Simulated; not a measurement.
Q: Si3Ru2 in space group Pbcn (No. 60; Pearson symbol oP40) is relaxed with plane-wave PAW r²SCAN. What lattice parameters of the conventional cell result?

A: a = 11.085 Å, b = 8.946 Å, c = 5.537 Å.

Q: Give the free coordinates with the occupied sites.

A: In one choice of origin and axes:

```csv
atom,site,symmetry,x,y,z
Si,8d,1,0.1328,0.3972,0.1035
Si,8d,1,0.1792,0.0631,0.9132
Si,8d,1,0.4261,0.2938,0.0572
Ru,4c,.2.,0.0000,0.5762,0.2500
Ru,4c,.2.,0.0000,0.0399,0.2500
Ru,8d,1,0.2456,0.1877,0.2629
```

Q: Is it a metal or does it have a gap at this level?

A: A gap of 0.66 eV, direct.

The first step of the workflow began from a Materials Project structure, measured or hypothetical; the Crystallography Open Database files this formula in space group No. 60, but the cells were not matched. Its standing as an ambient phase is unchecked. The r²SCAN relaxation kept the symmetry of its start; its stability against distortions is not shown here. No spin polarisation was allowed. Spin–orbit coupling is left out wherever it is not named.

Potentials: the later of the program's two PAW sets.
